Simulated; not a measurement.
Input:

SrO:
```yaml
crystal:
  lattice:
    - [0.00000, 2.56135, 2.56135]
    - [2.56135, 0.00000, 2.56135]
    - [2.56135, 2.56135, 0.00000]
  atoms:
    - { symbol: Sr, position: [0.50000, 0.50000, 0.50000] }
    - { symbol: O, position: [0.00000, 0.00000, 0.00000] }
```

This is the PBEsol-relaxed structure.

### Question
All from PBEsol in a plane-wave PAW code, unless another level is named. Estimate the Young's modulus.

### Answer
148 GPa.

### Question
What about the elastic constants (relaxed ions, GPa)?

### Answer
C11 = 184, C12 = 48.8, C44 = 54.8.

Space group Fm-3m (rock salt). Symmetry was held in the PBEsol relaxation.

Potentials: the earlier of the program's two PAW sets. The files were generated under PBE; for other functionals the program regenerates the frozen cores, and for LDA and PBEsol the local potential too.
